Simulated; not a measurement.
How far is this Si₅Ge₂ from the hull?

Method: DFT PBE, scalar-relativistic, plane waves, PAW. All cells share a 420 eV cutoff and Γ-centred k meshes spaced about 0.3 Å⁻¹ or finer (0.25 for metals, 2π included). No spin polarisation.

The zero of energy is the elements' standard structures at the same level; no fitted shifts are applied.

All energies are static (0 K, no zero-point motion).

The competitors are the elements and 3 reference phases of this chemical system (from databases or known types: Si7Ge, SiGe, SiGe2), relaxed at the same level; other known phases may be missing.

The candidate was reached from: random cell.

```cif
data_structure
_symmetry_space_group_name_H-M 'R32:H'
_symmetry_Int_Tables_number 155
_cell_length_a 6.5783
_cell_length_b 6.5783
_cell_length_c 13.0803
_cell_angle_alpha 90.000
_cell_angle_beta 90.000
_cell_angle_gamma 120.000
_cell_volume 490.20
loop_
_atom_site_label
_atom_site_type_symbol
_atom_site_symmetry_multiplicity
_atom_site_Wyckoff_symbol
_atom_site_fract_x
_atom_site_fract_y
_atom_site_fract_z
_atom_site_occupancy
Si1 Si 6 c 0.33333 0.66667 0.78100 1
Si2 Si 9 d 0.71964 0.71964 0.00000 1
Ge1 Ge 6 c 0.33333 0.66667 0.36639 1
```

Q: Where does it stand against these competitors?

A: Not stable. Its formation energy is 0.192 eV/atom. The lowest competing mixture at this composition is this:

```json
{"phase": "Si", "space group": "-", "source": "element", "share of atoms": "0.7143", "ΔE_f (eV/atom)": "-0.0007"}
{"phase": "Ge", "space group": "-", "source": "element", "share of atoms": "0.2857", "ΔE_f (eV/atom)": "-0.0032"}
```

The lowest database cells of Si (-0.0007) and Ge (-0.0032) lie slightly below the reference, hence the non-zero entries.

The mixture lies at -0.001 eV/atom, and the candidate lies 193 meV/atom above it. It is metastable at best. Phonons aren't part of this comparison.
